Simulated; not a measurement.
Relaxed candidate structures of Si₃N₄:

A. Amm2 (No. 38), oS14; a = 5.130 Å, b = 4.659 Å, c = 7.366 Å, α = 90.00°, β = 90.00°, γ = 90.00°; N 8f (0.239, 0.259, 0.220); Si 2a (0.000, 0.000, 0.136); Si 2b (0.500, 0.500, 0.203); Si 2a (0.000, 0.000, 0.821)

B. Fd-3m, origin choice 1 (No. 227), cF56; a = b = c = 7.730 Å, α = β = γ = 90.00°; Si 16d (0.625, 0.625, 0.625); Si 8a (0.000, 0.000, 0.000); N 32e (0.382, 0.382, 0.382)

C. I-43d (No. 220), cI28; a = b = c = 6.443 Å, α = β = γ = 90.00°; Si 12a (0.000, 0.250, 0.375); N 16c (0.219, 0.219, 0.219)

D. P6₃/m (No. 176), hP14; a = 7.606 Å, b = 7.606 Å, c = 2.906 Å, α = 90.00°, β = 90.00°, γ = 120.00°; Si 6h (0.231, 0.406, 0.250); N 6h (0.330, 0.031, 0.250); N 2c (0.333, 0.667, 0.250)

Problem. Order them by energy per atom (lowest first) at the level r2SCAN (plane waves to 500 eV, PAW, scalar-relativistic).

Solution. D (reference, the lowest of the structures calculated here), C (+100 meV/atom), B (+161 meV/atom), A (+1.27 eV/atom)

Problem. Which candidates are metallic at this level, and what gaps do the others have?

Solution. No gap: A. B: 4.03 eV (no spin-orbit coupling); C: 4.75 eV (no spin-orbit coupling); D: 5.02 eV (no spin-orbit coupling).

Each run could gain symmetry but not lose that of its start, so entries can be saddle points. From databases, or of a type measured for this composition: P6₃/m, hP14 (β-Si₃N₄) and Fd-3m, cF56 (spinel, the high-pressure phase γ-Si₃N₄); the others are generated cells (placed on structure types, drawn at random, substituted or restacked) that were not matched to a known phase here. Static energies at zero pressure. Each cell has its own k-point mesh; energy differences are given only to the digits this allows. No spin polarisation in the result. Gaps of cells over 8 atoms come from the SCF mesh and high-symmetry points alone.
